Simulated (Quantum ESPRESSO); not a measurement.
Field gradients of CaCl$_{2}$ from a PBE PAW density (pw.x of a modified build of Quantum ESPRESSO, JTH datasets) with the all-electron reconstruction of Petrilli and co-workers, 25 Ha, k-mesh 6×6×6 through Γ:

```xyz
3
Lattice="0.0000 3.3382 3.3885 3.3382 0.0000 3.3885 3.3382 3.3382 0.0000" Properties=species:S:1:pos:R:3 pbc="T T T"
Ca     0.0000     0.0000     0.0000
Cl     1.6691     1.6691     1.6943
Cl     5.0073     5.0073     5.0828
```
The cell was made here from a computed Materials Project entry: strained by +1 % along the cube axis and by -0.5 % across it, atoms relaxed (PBE without dispersion, pw.x of Quantum ESPRESSO, symmetry kept). The parent is CaCl2 in Fm-3m; whether this form has been observed was not checked. Stability against distortions was not tested.

Vzz is the sum of three terms, each taken along its main axis: the smooth valence density, the ions (nucleus and frozen core) with the augmentation charges of all other spheres, and the all-electron minus smooth density in the atom's own sphere. The split hangs on the datasets.  Cores are frozen. Against all-electron runs on small test molecules, this scheme's |Vzz| missed by −3 to −9 % on Cl.

```json
[
 {"site": "Cl (atoms 2, 3)", "smooth valence density": "0.006", "ions and other spheres": "-0.003", "own sphere": "?", "Vzz (a.u.)": "?"}
]
```

Complete the blanks.


- Cl (atoms 2, 3), own sphere: 0.051
- Cl (atoms 2, 3), Vzz (a.u.): 0.054
